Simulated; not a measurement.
# Energy landscape of CdAs

9 relaxations of CdAs ended in 8 distinct structures. Level of theory: r2SCAN (plane waves to 500 eV, PAW, scalar-relativistic).

```csv
#,space group,Pearson,type,E − E(lowest) (eV/atom),V (Å³/atom),"gap (eV, no SOC)",coordination,runs ending here
1,Pbca,oP16,"AFLOW prototype AB_oP16_61_c_c (B_e, as in CdSb)",0.000,23.96,0.56,–,1
2,P6₃/mmc,hP8,–,0.14,27.79,0.00,–,1
3,P-6m2,hP2,–,0.22,26.88,0.00,–,1
4,P6₃mc,hP4,wurtzite type,0.30,26.66,0.00,"Cd 4 (tetrahedral), As 4 (tetrahedral)",1
5,I2₁3,cI16,AFLOW prototype AB_cI16_199_a_a (B_a),0.38,22.59,0.00,–,1
6,C2/m (nearly P6/mmm),mS4,–,0.39,21.33,0.00,–,2
7,Pm-3m,cP2,CsCl type,0.46,20.97,0.00,"As 8 (cubic), Cd 8 (cubic)",1
8,P6/mmm,hP4,–,0.76,29.62,0.00,–,1
```

Coordination numbers (neighbours up to the widest gap in distance over summed covalent radii, below 1.35; n+m marks a second, longer set; metal–metal contacts left out). Pbca, oP16, AFLOW prototype AB_oP16_61_c_c (B_e, as in CdSb) is the lowest of the structures calculated here.

```cif
data_As8Cd8
_chemical_formula_sum 'Cd8 As8'
_space_group_name_H-M_alt 'Pbca'
_space_group_IT_number 61
_space_group_name_Hall '-P 2ac 2ab'
_cell_length_a 6.03601
_cell_length_b 7.85503
_cell_length_c 8.08390
_cell_angle_alpha 90.000
_cell_angle_beta 90.000
_cell_angle_gamma 90.000
loop_
_space_group_symop_operation_xyz
  'x, y, z'
  '-x, -y, -z'
  '-x+1/2, -y, z+1/2'
  'x+1/2, y, -z+1/2'
  'x+1/2, -y+1/2, -z'
  '-x+1/2, y+1/2, z'
  '-x, y+1/2, -z+1/2'
  'x, -y+1/2, z+1/2'
loop_
_atom_site_label
_atom_site_type_symbol
_atom_site_symmetry_multiplicity
_atom_site_Wyckoff_symbol
_atom_site_fract_x
_atom_site_fract_y
_atom_site_fract_z
_atom_site_occupancy
Cd1 Cd 8 c 0.45451 0.36990 0.36188 1
As1 As 8 c 0.13301 0.06477 0.09536 1
```

Each run could gain symmetry but not lose that of its start, so entries can be saddle points. From databases, or of a type measured for this composition: Pbca, oP16, AFLOW prototype AB_oP16_61_c_c (B_e, as in CdSb); the others are generated cells (placed on structure types, drawn at random, substituted or restacked) that were not matched to a known phase here. Static energies at zero pressure. Each cell has its own k-point mesh; energy differences are given only to the digits this allows. No spin polarisation in the result. Gaps of cells over 8 atoms come from the SCF mesh and high-symmetry points alone.
